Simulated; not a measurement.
Which starts lead to the lowest VMo₂S₄ cell?

These are results of DFT PBE, scalar-relativistic, plane waves, PAW, not measurements. The screen uses 420 eV, coarse Γ-centred meshes (up to 0.6 Å⁻¹ on the start cell), Gaussian smearing of 0.15 eV, tolerances of 0.08 eV/Å and 0.8 GPa and 16 steps at most, with the symmetry of each start kept. Magnetic atoms start with parallel moments. Energies are free energies per atom, good to about 0.1 eV/atom between metallic cells, end volumes are rough, and groups of ends are read at 0.1 Å.

The candidates are structure types from databases with the species swapped and random cells on Wyckoff sites, with guessed sizes. Not shown: 7 further candidates, unfinished, in doubt or set aside.

```csv
#,made from,sites,V start (Å³/atom)
1,random sites (P-3m1),"V 1b; Mo 2d; S 2d, 2d",22.9
2,random sites (P6/mmm),"V 1a; Mo 2e; S 3g, 1b",19.8
3,random sites (I4/mmm),V 2a; Mo 4e; S 8h,24.9
4,random sites (I4/mmm),V 2b; Mo 4c; S 8g,25.2
5,random sites (P6/mmm),"V 1a; Mo 2d; S 3g, 1b",20.5
6,random sites (Cmmm),V 2a; Mo 4i; S 8o,23.9
7,random sites (Cmmm),"V 2b; Mo 2d, 2a; S 4f, 4i",25.5
8,random sites (P6/mmm),V 1a; Mo 2e; S 4h,24.1
9,random sites (P-6m2),"V 1a; Mo 1f, 1e; S 2i, 1c, 1b",24.1
10,random sites (P6/mmm),"V 1b; Mo 2e; S 3g, 1a",23.9
11,random sites (Pmmm),V 1c; Mo 2l; S 4v,22.8
12,Ta2AgS4 cell (P-3m1),"V 1b; Mo 2c; S 2d, 2d",19.3
13,random sites (P4mm),"V 1a; Mo 1b, 1a; S 2c, 1b, 1a",22.5
```

Problem. Which candidates end lowest after the short relaxation, and how do the others rank?

Solution. The lowest end has space group P-3m1 (No. 164) and 17.1 Å³/atom; only candidate 12 reaches it. The lowest start before relaxing, candidate 12, is that one.

```csv
#,E start (eV/atom),E end (eV/atom),end group,V end (Å³/atom),finished,same end as
12,0.26,0.00,P-3m1,17.1,yes,-
6,2.28,0.50,Cmmm,26.9,yes,-
1,2.84,0.58,P-3m1,21.6,stopped early,-
13,4.56,0.76,P4mm,20.5,stopped early,-
9,1.75,0.78,P-6m2,21.1,yes,-
3,26.20,0.91,I4/mmm,20.1,stopped early,-
11,5.03,0.94,Pmmm,26.0,yes,-
8,1.92,0.97,P6/mmm,17.5,yes,-
5,3.55,1.19,P6/mmm,31.1,yes,-
7,2.57,1.33,Cmmm,19.8,stopped early,-
4,3.45,1.59,I4/mmm,23.0,yes,-
10,2.75,2.02,P6/mmm,29.9,yes,-
2,4.61,2.74,P6/mmm,30.7,yes,-
```

Energies count from the lowest end; groups are read at 0.1 Å. Cells stopped early, at the step cap or the time limit, are upper bounds. Ends are matched loosely, so a merged end can be a slightly distorted copy, and ends listed apart can be strained forms of one structure.

No dispersion correction is applied, so the spacing and binding between layers, chains or molecules are poorly described (P-3m1, Cmmm, Pmmm), and this can change margins and order among such cells. No Hubbard U is applied to the 3d shell of V. Other magnetic orders may lie lower. The runs shown took about 32 CPU minutes on Arm Neoverse V1, a shared host. Some candidate types were left out of the draw beforehand, so a known form may be missing.
